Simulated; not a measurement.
ZnSnN2 in space group Pna2_1 (No. 33; Zn on 4a, Sn on 4a, N on 4a, N on 4a) under volume change, plane-wave PAW LDA, shape and atoms relaxed at each volume.

| V (Å³/atom) | E − E(relaxed) (meV/atom) | P (GPa) | gap on the k-mesh (eV) |
|---|---|---|---|
| 11.824 | 62.4 | 18.64 | 0.47 |
| 12.214 | 26.2 | 11.38 | 0.41 |
| 12.604 | 6.2 | 5.22 | 0.34 |
| 12.994 | 0.0 | 0.00 | 0.26 |
| 13.384 | 5.5 | -4.42 | 0.19 |
| 13.773 | 21.0 | -8.16 | 0.12 |
| 14.163 | 44.8 | -11.31 | 0.05 |

Problem. What does a third-order Birch–Murnaghan fit give for V₀, B₀ and B′?

Solution. V₀ = 12.99 Å³/atom, B₀ = 160 GPa, B′ = 4.5.

The cell was relaxed with LDA under the symmetry of its start. Scalar-relativistic: spin–orbit coupling is off unless named, which matters more the heavier the elements.

Potentials: the later of the program's two PAW sets.
